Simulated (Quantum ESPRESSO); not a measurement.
Field gradients of LaBr3 from a PBE PAW density (pw.x of a modified build of Quantum ESPRESSO, JTH datasets) with the all-electron reconstruction of Petrilli and co-workers. The input of pw.x:

```
&CONTROL
  calculation = 'scf'
  prefix = 'x'
  pseudo_dir = './pseudo'
  outdir = './out'
  tprnfor = .true.
/
&SYSTEM
  ibrav = 0
  nat = 8
  ntyp = 2
  ecutwfc = 60
  ecutrho = 240
  occupations = 'fixed'
  nbnd = 36
/
&ELECTRONS
  conv_thr = 1e-11
/
ATOMIC_SPECIES
La 138.905 La.GGA_PBE-JTH.UPF
Br 79.904 Br.GGA_PBE-JTH.UPF
CELL_PARAMETERS angstrom
    8.053960016860     0.000000000000     0.000000000000
   -4.026980008430     6.974933975665     0.000000000000
    0.000000000000     0.000000000000     4.510350000000
ATOMIC_POSITIONS crystal
La     0.666667000000     0.333333000000     0.750000000000
La     0.333333666667     0.666666333333     0.250000000000
Br     0.613451333333     0.700200666667     0.750000000000
Br     0.386549333333     0.299798666667     0.250000000000
Br     0.913250333333     0.613450666667     0.250000000000
Br     0.086750333333     0.386548666667     0.750000000000
Br     0.299799333333     0.913249666667     0.750000000000
Br     0.700201333333     0.086749666667     0.250000000000
K_POINTS automatic
4 4 5 0 0 0
```
Geometry: a computed entry of the Materials Project; it was not checked against measured cells. It is LaBr3 in P6₃/m; whether this form has been observed was not checked. Stability against distortions was not tested. The run has no spin polarisation.

Vzz is the sum of three terms, each taken along its main axis: the smooth valence density, the ions (nucleus and frozen core) with the augmentation charges of all other spheres, and the all-electron minus smooth density in the atom's own sphere. The split hangs on the datasets.  Cores are frozen. Against all-electron runs on small test molecules, this scheme's |Vzz| missed by −5 % on Br. La had no test against all-electron runs. Spin–orbit coupling is left out, a limit on La.

```json
[
 {"site": "La (atoms 1, 2)", "smooth valence density": "-0.068", "ions and other spheres": "0.071", "own sphere": "___", "Vzz (a.u.)": "___"},
 {"site": "Br (atoms 3, 4, 5, 6, 7, 8)", "smooth valence density": "0.096", "ions and other spheres": "-0.118", "own sphere": "___", "Vzz (a.u.)": "___"}
]
```

**Question.** What belongs in the gaps?

**Answer.** 
- La (atoms 1, 2), own sphere: -0.446
- La (atoms 1, 2), Vzz (a.u.): -0.444
- Br (atoms 3, 4, 5, 6, 7, 8), own sphere: -0.894
- Br (atoms 3, 4, 5, 6, 7, 8), Vzz (a.u.): -0.916
